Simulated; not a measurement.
The relaxed structure here is a generated cell of NbP: the first start was made by placing the elements on the sites of a structure type, and the end was not matched to a known phase here, so it may be hypothetical.

One stationary structure of NbP. Space group P6₃mc (No. 186). Level of theory: PBE (plane waves to 420 eV, PAW, scalar-relativistic).

```cif
data_Nb4P4
_chemical_formula_sum 'Nb4 P4'
_space_group_name_H-M_alt 'P63mc'
_space_group_IT_number 186
_space_group_name_Hall 'P 6c -2c'
_cell_length_a 4.24168
_cell_length_b 4.24168
_cell_length_c 9.77711
_cell_angle_alpha 90.000
_cell_angle_beta 90.000
_cell_angle_gamma 120.000
loop_
_atom_site_label
_atom_site_type_symbol
_atom_site_symmetry_multiplicity
_atom_site_Wyckoff_symbol
_atom_site_fract_x
_atom_site_fract_y
_atom_site_fract_z
_atom_site_occupancy
Nb1 Nb 2 a 0.00000 0.00000 0.46056 1
Nb2 Nb 2 b 0.33333 0.66667 0.22653 1
P1 P 2 a 0.00000 0.00000 0.21032 1
P2 P 2 b 0.33333 0.66667 0.47696 1
```

For NbP, the volume per atom comes out as 19.04 Å³. The density is 5.40 g/cm³, the band gap comes out as zero (metallic) and the density of states at the Fermi level comes out as about 0.73 states/eV/atom (0.05 eV Fermi–Dirac broadening, 13×13×5 k-mesh). The shortest distances is Nb–P 2.44 Å; P–P 3.35 Å; Nb–Nb 3.35 Å and the k-mesh is 13×13×5.

Band energies at high-symmetry points (eV from the Fermi level; labels of this space group; no spin-orbit coupling), from −5 eV up to 1.8 eV:

```json
[
 {"point": "Γ", "energies": "-4.85 -4.55 -4.55 -4.28 -4.28 -3.82 -3.82 -3.80 -3.76 -3.76 -3.05 -1.02 -1.02 -1.01 -0.13 -0.13 0.68 1.09 1.15 1.15"},
 {"point": "M", "energies": "-4.67 -4.25 -3.65 -3.60 -3.27 -3.21 -2.98 -2.98 -2.16 -2.06 -1.78 -0.81 -0.81 -0.55 -0.16 0.61 0.68 0.74 1.15 1.60"},
 {"point": "K", "energies": "-4.04 -4.04 -3.58 -3.32 -3.22 -3.22 -3.15 -2.09 -2.09 -1.44 -1.44 -1.22 -1.22 0.06 0.06 0.73 1.44 1.73 1.73"},
 {"point": "A", "energies": "-4.39 -4.39 -4.39 -4.39 -4.37 -4.37 -3.85 -3.85 -3.85 -3.85 -2.24 -2.24 -0.48 -0.48 -0.48 -0.48 1.07 1.07 1.37 1.37 1.37 1.37"},
 {"point": "L", "energies": "-4.78 -4.78 -3.47 -3.47 -3.43 -3.43 -2.78 -2.78 -2.58 -2.58 -0.80 -0.80 -0.76 -0.76 0.10 0.10 0.66 0.66 1.21 1.21"},
 {"point": "H", "energies": "-4.67 -4.67 -4.04 -4.04 -3.33 -3.33 -3.18 -3.18 -2.17 -2.17 -1.35 -1.35 -0.83 -0.83 -0.17 -0.17 1.03 1.03 1.57 1.57"}
]
```

The calculation was run without spin polarisation, so magnetic order was not tested.

The run could not lose the symmetry of its start, so the end can be a saddle point.
